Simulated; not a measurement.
GaP (wurtzite), relaxed with LDA (plane waves, PAW): a = 3.7988 Å, b = 3.7988 Å, c = 6.2657 Å, α = 90.00°, β = 90.00°, γ = 120.00°.

| Quantity | Value |
|---|---|
| gap (eV) | 1.29 |
| ΔH_f (eV/atom) | -0.41 |
| B₀ by P(V) fit (GPa) | 89.6 |
| electron conductivity mass (mₑ) | 0.18 |

Problem. The same phase is relaxed and computed with r²SCAN in the same code. What are the cell and these values now?

Solution. a = 3.842 Å, b = 3.842 Å, c = 6.337 Å, α = 90.00°, β = 90.00°, γ = 120.00°.

- gap (eV): 1.74
- ΔH_f (eV/atom): -0.52
- B₀ by P(V) fit (GPa): 87.2
- electron conductivity mass (mₑ): 0.19

Not the usual ambient phase: GaP, wurtzite. All cells were relaxed under the symmetry of their starts (and spin orders); stability against distortions was not tested throughout. Scalar-relativistic: spin–orbit coupling is off unless named, which matters more the heavier the elements.

Potentials: the later of the program's two PAW sets.

The program is a plane-wave DFT code.

Formation energies count from the lowest solids of the elements computed at the same level, not from gases.
